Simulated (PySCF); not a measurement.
What different calculations give for H5ClW (SMILES [Cl][WH5])

```json
[
 {"quantity": "dipole moment", "value": "1.09 D", "level": "PBE/def2-TZVPD, PySCF", "conditions": "[1]"},
 {"quantity": "dipole moment", "value": "1.56 D", "level": "ωB97X/def2-TZVPD, PySCF", "conditions": "[1]"},
 {"quantity": "highest occupied level", "value": "-6.67 eV", "level": "PBE/def2-TZVPD, PySCF", "conditions": "[1]"},
 {"quantity": "highest occupied level", "value": "-10.27 eV", "level": "ωB97X/def2-TZVPD, PySCF", "conditions": "[1]"},
 {"quantity": "mean static polarisability", "value": "68.6 bohr³", "level": "PBE/def2-TZVPD, PySCF", "conditions": "[1]"},
 {"quantity": "mean static polarisability", "value": "65.6 bohr³", "level": "ωB97X/def2-TZVPD, PySCF", "conditions": "[1]"},
 {"quantity": "orbital gap", "value": "2.05 eV", "level": "PBE/def2-TZVPD, PySCF", "conditions": "[1]"},
 {"quantity": "orbital gap", "value": "8.75 eV", "level": "ωB97X/def2-TZVPD, PySCF", "conditions": "[1]"}
]
```

[1] gas phase, hypothetical molecule run as a singlet (other spin states not compared), geometry B3LYP-D3(BJ)/def2-TZVP, a stationary structure that is not a minimum.

Read each number with its level of theory.
